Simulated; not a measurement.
Relaxed MgSe (rock salt):

```xyz
2
Lattice="0.0000 2.7542 2.7542 2.7542 0.0000 2.7542 2.7542 2.7542 0.0000" Properties=species:S:1:pos:R:3 pbc="T T T"
Se     0.0000     0.0000     0.0000
Mg     2.7542     2.7542     2.7542
```

These are PBE (plane waves to 420 eV, PAW, scalar-relativistic) values and carry that method's errors. k mesh 8×8×8 (Γ-centred), Fermi-Dirac smearing 0.05 eV. MgSe was relaxed with its symmetry unable to fall.

One atom of the cell was then moved (with its periodic images), all else fixed, and the forces (eV/Å) came out as:

| atom | Fx | Fy | Fz |
|---|---|---|---|
| Se1 | -0.864 | 0.000 | 0.000 |
| Mg2 | 0.864 | 0.000 | 0.000 |

With two atoms only their relative shift counts; take Mg2 as fixed.

Q: Which atom was moved, and by which vector (Å)?

A: Se1, by (0.28, 0.00, 0.00), 0.28 Å in all.

(A displaced cell: forces are minus the slopes of the energy, force constants its curvatures, and phonons follow from these.)
